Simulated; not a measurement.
According to plane-wave PAW r²SCAN, AlCo in the orthorhombic phase (Cmcm; Al on 4c, Co on 4c) relaxes to a = 2.672 Å, b = 9.391 Å, c = 3.981 Å. Against the elements it lies at -0.17 eV/atom, with no fitted shifts.

Electronic character: metallic (no gap). The magnetic state found is ferromagnetic. The net moment is 0.61 μB per atom.

The start of the workflow was typed in or built on a structure type; neither database checked (COD, Materials Project) lists it. Its standing as an ambient phase is unchecked. The r²SCAN relaxation kept the symmetry of its start; whether a distortion lowers the energy is not shown. Spin order of the final state: ferromagnetic, the only order run, not a proven ground state. Other orbital occupations within this spin state were not tried. For itinerant 3d metals, meta-GGAs of the SCAN family and hybrids are commonly reported to give too large moments. Axis ratios of metals converge slowly with the k-mesh, so a and c are less sure than the volume. The references are the lowest solids computed at this level, not always the standard phases.

Potentials: the later of the program's two PAW sets.
